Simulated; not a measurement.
SnSe in space group Cmcm (No. 63; Sn on 4c, Se on 4c), PBE+D3(BJ) (plane waves, PAW), all energies at zero smearing, with the estimated change up to a 700 eV cutoff added, with one set of potentials and settings (totals compare only within such a set). Cell of 4 atoms (2 Sn, 2 Se): -22989.202 eV.

```csv
element,reference phase,E (eV/atom)
Sn,"I4_1/amd, 2 atoms in the cell",-6024.5534
Se,"P3_121, 3 atoms in the cell",-5469.4069
```

Formation energy per atom, worked out: (-22989.202 − 2×(-6024.5534) − 2×(-5469.4069))/4 = -0.320 eV/atom (-31 kJ per mol of atoms), at 0 K, without zero-point energy or fitted corrections.

This is a known high-temperature phase of the composition, computed here at zero pressure and temperature. The PBE+D3(BJ) relaxation kept the symmetry of its start. At this level the phase is dynamically unstable (imaginary phonons). The references are the lowest solids computed at this level, not always the standard phases. Spin–orbit coupling is left out wherever it is not named.

Potentials: the later of the program's two PAW sets.
